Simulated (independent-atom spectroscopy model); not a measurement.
Microprobe k-ratios of InOF

Material: InOF, density 6.644 g/cm³ (from a cell in the Crystallography Open Database). Simulated microprobe data: single-scattering Monte Carlo (8000 tracks, Dirac elastic cross sections, Joy-Luo stopping), k-ratios against notional pure-element standards, absorption on the way out, no fluorescence or Coster-Kronig feeding. H to Be give no line. Absorption of lines under 1 keV comes from tables that are poor there, so their k-ratios are uncertain by tens of per cent; lines near an edge of the matrix are ill-defined too.

Beam 15 keV at normal incidence, take-off angle 40°.

```
 line  mass share (%)  k-ratio  k / mass fraction  escaping fraction  mean depth (nm)
In Lα            76.6    0.713               0.93               0.91              240
 O Kα            10.7   0.0238               0.22               0.12              290
 F Kα            12.7   0.0338               0.27               0.17              280
```

Run: 0.51 s of CPU time on 1 thread of Intel(R) Xeon(R) Processor @ 2.60GHz (shared host), peak memory 0.87 GiB. The time includes the standards where they had not yet been cached.
